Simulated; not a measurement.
One stationary structure of TiB2. Space group P6/mmm (No. 191), AFLOW prototype AB2_hP3_191_a_d (C32, as in AlB2). Computed with r2SCAN (plane waves to 500 eV, PAW, scalar-relativistic).

```cif
data_B2Ti
_chemical_formula_sum 'B2 Ti1'
_space_group_name_H-M_alt 'P 1'
_space_group_IT_number 1
_cell_length_a 3.02495
_cell_length_b 3.02495
_cell_length_c 3.22392
_cell_angle_alpha 90.000
_cell_angle_beta 90.000
_cell_angle_gamma 120.000
loop_
_space_group_symop_operation_xyz
  'x, y, z'
loop_
_atom_site_label
_atom_site_type_symbol
_atom_site_fract_x
_atom_site_fract_y
_atom_site_fract_z
_atom_site_occupancy
B1 B 0.33333 0.66667 0.00000 1
B2 B 0.66667 0.33333 0.00000 1
Ti1 Ti 0.00000 0.00000 0.50000 1
```

```json
{
 "volume_per_atom": "8.52 Å³",
 "band_gap": "no gap (metallic)",
 "Density of states at the Fermi level": "about 0.11 states/eV/atom (0.05 eV Fermi–Dirac broadening, 18×18×14 k-mesh)",
 "shortest_distances": "B–B 1.75 Å; B–Ti 2.38 Å; Ti–Ti 3.02 Å",
 "k-mesh": "18×18×14"
}
```

No spin polarisation in the result.

The run could not lose the symmetry of its start; a randomly shaken copy of 6 atoms returns to this structure.

The first start was generated by a random draw of sites in a space group. A measured structure of TiB2 has the same space group, P6/mmm (No. 191); the sites were not compared with it.
